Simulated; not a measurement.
Input:

Ti₅Si:
Space group R32, hexagonal axes (No. 155); a = b = 5.0480 Å, c = 13.3151 Å, α = β = 90.00°, γ = 120.00°

```csv
atom,site,symmetry,x,y,z
Ti,6c,3.,0.0000,0.0000,0.1514
Ti,9d,.2,0.0000,0.6046,0.0000
Si,3b,32,0.0000,0.0000,0.5000
```
(The calculation used a cell of 6 atoms; values per cell refer to that cell.)

This is the PBE-relaxed structure.

**Question.** All from the unnamed program at the PBE level (PAW), unless another level is named. Estimate the electronic character.

**Answer.** metallic (no gap).

**Question.** And the density of states at the Fermi level?

**Answer.** 0.82 states/eV per atom (mean over ±0.08 eV).

**Question.** Next, the formation energy from the elements (no fitted shifts)?

**Answer.** -0.29 eV/atom.

The first step of the workflow began from a Materials Project structure, measured or hypothetical; the Crystallography Open Database copy checked does not list it. Whether it is the stable phase at ambient conditions was not checked. The PBE relaxation kept the symmetry of its start; its stability against distortions is not shown here. No spin polarisation was allowed. The references are the lowest solids computed at this level, not always the standard phases.

Potentials: the later of the program's two PAW sets.
